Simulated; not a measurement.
**Calculated 121Sb nuclear quadrupole resonance for Sb2Se3**

Cell: an entry of the Crystallography Open Database (COD).

Space group Pnma (No. 62); a = 11.7700, b = 3.9620, c = 11.6200 Å.

| site | Wyckoff | site symmetry | x | y | z |
| --- | --- | --- | --- | --- | --- |
| Sb1 | 4c | .m. | 0.0305 | 0.2500 | 0.3280 |
| Sb5 | 4c | .m. | 0.1478 | 0.7500 | 0.0397 |
| Se9 | 4c | .m. | 0.0534 | 0.2500 | 0.8732 |
| Se13 | 4c | .m. | 0.1302 | 0.7500 | 0.4434 |
| Se17 | 4c | .m. | 0.2132 | 0.2500 | 0.1935 |

One atom of each set is listed.

Method: Kohn–Sham DFT, PBE, plane waves and PAW, scalar-relativistic, 420 eV cutoff, Γ-centred 3×7×3 k-points, Fermi–Dirac smearing 0.02 eV.

121Sb: I = 5/2, Q = -543.0 mb (year-2017 value). Static lattice, zero field.

(1) Predict the zero-field 121Sb lines of each site.

(2) And for Sb-123 (I = 7/2, Q = -692.0 mb) on Sb5?

Answers

(1) For I = 5/2 and η = 0 the lines are 3|C_Q|/20 and twice that; η pulls their ratio below 2.

```csv
site,atoms,V_zz (10²¹ V/m²),C_Q (MHz),η,line frequencies (MHz)
Sb1,4,-13.00,171,0.42,"30.1, 49.6"
Sb5,4,-17.35,228,0.01,"34.2, 68.3"
```

(2) C_Q scales with Q to 290 MHz, with lines at 20.7, 41.5, 62.2 MHz.

At Sb1 V_zz stands upright on the plane through its three neighbours (within 11°).

The largest force is 0.4 eV/Å, so the atoms aren't at the calculated equilibrium and relaxing them would move these values. Without spin–orbit coupling (the program notes it for Sb) the gradients can shift by some per cent, and by up to a factor of two, as the program warns. With these PAW files V_zz is typically within 2 to 3 % of all-electron values, but misses above 10 % occur on Sb.

The run behind this (20 atoms in its input) took 54 s of wall time on 2 threads of Intel Xeon Platinum 8488C (Sapphire Rapids), with a peak memory of 2 GiB. Command: `dft run input.yaml --threads 2 --pin off --max-ram 5120MiB --backend cpu --events-out ev --progress --plain --runs-dir out`. The host was shared, and the program was a development build.
